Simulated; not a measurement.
**PrBr₃ and its competing phases**

All numbers below come from DFT PBE, scalar-relativistic, plane waves, PAW, and for the lanthanide a 4f-in-core norm-conserving potential. Settings: cutoff 660 eV, Γ-centred meshes spaced at most about 0.3 Å⁻¹ (2π included), Gaussian smearing. No spin polarisation.

Energies over the elements count from the elements' standard structures at the same level, with no fitted energy shifts. The references include crystalline Br.

These are static total energies at zero pressure. Weakly bound directions are ill-defined at this level, which has no dispersion term (Cc), and this can change margins and order among such cells. The reference form of Br is held partly by dispersion forces, which this level lacks.

The competitors are the elements and 2 reference phases of this chemical system (from databases or known types: Pr2Br5, PrBr3), relaxed at the same level; other known phases may be missing.

The candidate was reached from: a relaxed cell, shaken at random and relaxed again.

```cif
data_structure
_symmetry_space_group_name_H-M 'P 1'
_symmetry_Int_Tables_number 1
_cell_length_a 7.8870
_cell_length_b 7.8870
_cell_length_c 7.5819
_cell_angle_alpha 99.579
_cell_angle_beta 99.579
_cell_angle_gamma 44.157
_cell_volume 323.21
loop_
_atom_site_label
_atom_site_type_symbol
_atom_site_fract_x
_atom_site_fract_y
_atom_site_fract_z
_atom_site_occupancy
Pr1 Pr 0.82772 0.54870 0.51116 1
Pr2 Pr 0.54870 0.82772 0.01115 1
Br1 Br 0.07358 0.30289 0.15537 1
Br2 Br 0.30289 0.07358 0.65537 1
Br3 Br 0.73621 0.91919 0.34014 1
Br4 Br 0.91919 0.73621 0.84014 1
Br5 Br 0.45729 0.64038 0.24362 1
Br6 Br 0.64038 0.45729 0.74362 1
```

Q: Where does it stand against these competitors?

A: Not the lowest form: another structure of the same formula lies lower. Its formation energy is -1.853 eV/atom. The lowest competing phase at this composition is this:

| phase | space group | source | share of atoms | ΔE_f (eV/atom) |
| --- | --- | --- | --- | --- |
| PrBr3 | P6_3/m (No. 176) | COD | 1.0000 | -1.901 |

The candidate lies 48 meV/atom above this phase (47 meV/atom from unrounded values). The candidate matches no cell in the subsets of the Crystallography Open Database and the Materials Project at hand. That margin is within the range where metastable phases are often made. Whether it is a true minimum wasn't tested by phonons.

The lanthanide is trivalent by construction, without f bands, f moments or other valences. The reference runs of the other elements, and any phases without the lanthanide, used 420 eV, which shifts energies against them by under 10 meV/atom. The lanthanide's reference is the lowest of its hcp, dhcp and fcc cells.
